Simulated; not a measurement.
Sr2MgReP6, settings compared

Input:

```yaml
crystal:
  lattice:
    - [0.0, 6.413902, 0.0]
    - [6.413902, 0.0, 0.0]
    - [3.206951, 3.206951, -4.561159]
  atoms:
    - { symbol: Re, position: [0.0, 0.0, 0.0] }
    - { symbol: P, position: [0.2466, 0.2466, 0.0] }
    - { symbol: P, position: [0.2466, 0.7534, 0.0] }
    - { symbol: P, position: [0.7534, 0.7534, 0.0] }
    - { symbol: P, position: [0.7534, 0.2466, 0.0] }
    - { symbol: Mg, position: [0.5, 0.5, 0.0] }
    - { symbol: P, position: [0.2471, 0.2471, 0.5058] }
    - { symbol: P, position: [0.7529, 0.7529, 0.4942] }
    - { symbol: Sr, position: [0.75, 0.25, 0.5] }
    - { symbol: Sr, position: [0.25, 0.75, 0.5] }
  symmetry: { tolerance: 0.0003 }
kpoints:
  mp_grid: { grid: [4, 4, 4], shift: [0, 0, 0] }
magnetization:
  spin_polarized: false
scf:
  occupations: { method: fermi_dirac }
hamiltonian:
  pseudopotentials: { kind: paw }
  xc: pbe
basis:
  ecutwfc: 420
output:
  forces: true
  stress: true
  eigenvalues: true
```

Run with:

```bash
dft run input.yaml --threads 1 --pin off --max-ram 2560MiB --backend cpu --events-out ev --progress --plain --runs-dir out
```

Origin of the cell: a known structure type with other elements, at an estimated volume, so it need not be a known compound.

The smearing width isn't typed, so it takes its default of 0.1 eV.

Output of this run (shortened):

```
SCF iter   1: F=—  HF=-24414.210244 eV  Δρ=3.28e-3  dr2=4.15e-2
SCF iter   2: F=—  HF=-24414.212605 eV  Δρ=1.83e-3  dr2=1.47e-2
SCF iter   3: F=—  HF=-24414.212061 eV  Δρ=3.93e-4  dr2=4.21e-4
SCF iter   4: F=—  HF=-24414.211980 eV  Δρ=1.32e-4  dr2=7.14e-5
SCF iter   5: F=—  HF=-24414.212112 eV  Δρ=6.22e-5  dr2=1.56e-5
SCF iter   6: F=—  HF=-24414.212110 eV  Δρ=1.79e-5  dr2=1.29e-6
SCF iter   7: F=-24414.212110 eV  HF=-24414.212110 eV  Δρ=4.52e-6  dr2=9.73e-8
SCF 1 converged in 7 iterations: F = -24414.212110 eV  dr2 = 9.73e-8
SCF converged after 7 iterations
Free energy (F): -24414.212110 eV
Harris-Foulkes:  -24414.212110 eV  (|F-HF|=7.80e-8)
Internal energy: -24413.976562 eV  (E = F + TS)
E sigma→0 (E₀):  -24414.094336 eV
Entropy (-TS):   -0.235548 eV (-23.555 meV/atom)
Fermi energy:    10.524888 eV
--- Per-component energies (eV) ---
  E_band       = -605.735155
  E_kinetic    = 1552.720274
  E_local      = -4875.038241  (includes V_loc(G=0)·N_el)
  E_nonlocal   = 754.644023
  E_hartree    = 1649.714901
  E_xc         = -1157.447177
  E_vxc        = -1042.009567  (∫ρ·V_xc dr)
  E_paw        = -17756.349852  (= ΣΔE_a)
  E_vpaw       = -295.471214  (= ΣTr[D̂ρ^β])
  E_aug_tail   = -0.000059  (compensation charges beyond the density's cutoff)
  E_ewald      = -4582.220431
  E_smearing   = -0.235548  (= −TS)
  Σ components = -24414.212110   (vs F -24414.212110, Δ=0.00e0)
--- Forces (eV/Å), atoms counted from 1 ---
  atom   1  Re    -0.000000    -0.000000     0.000000
  atom   2  P      0.804747     0.804747     0.000000
  atom   3  P     -0.804747     0.804747     0.000000
[… 2 lines left out …]
  atom   6  Mg     0.000000     0.000000     0.000000
  atom   7  P      0.000000     0.000000     0.986119
  atom   8  P      0.000000     0.000000    -0.986119
  atom   9  Sr     0.000000    -0.000000     0.000000
  atom  10  Sr     0.000000    -0.000000     0.000000
  max |Σ_I F_I| component: 1.10e-16 eV/Å
--- Stress (GPa, compression-positive) ---
       17.970208       0.000000       0.000000
        0.000000      17.970208       0.000000
        0.000000       0.000000      17.216573
  P = ⅓ Tr σ = 17.7190 GPa (177.190 kbar)
```

The same input was run again with these changes:

1. `kpoints.mp_grid.grid` [4, 4, 4] → [6, 6, 6]; `scf.occupations.method` fermi_dirac → gaussian; `scf.occupations.width` default → 0.025
2. `basis.ecutrho_ratio` default → 9
3. `scf.algorithm` default → density_mixing
4. `kpoints.mp_grid.grid` [4, 4, 4] → [0, 4, 4]; `scf.max_iter` default → 50

```tsv
run	end	SCF iterations	P (GPa)	max force component (eV/Å)	gap on mesh (eV)	moment (μB)	ΔE(σ→0) (meV/atom)
base	converged	7	17.72	0.986	–	–	0
1	converged	6	17.68	0.936	–	–	0.48
2	converged	7	17.72	0.986	–	–	0.00
3	converged	7	17.72	0.986	–	–	0.00
4	input refused	0	–	–	–	–	–
```

Energies are compared only where functional, datasets, charge and starting cell are the same.

Caveats of the base run: no moments, though an odd count or open d shells may carry them; no spin-orbit coupling, though heavy elements are present; the k mesh is coarse if the cell is a metal.

The base run ran for 11 s of wall time on 1 CPU thread(s) of a shared host, from the program's own first density.
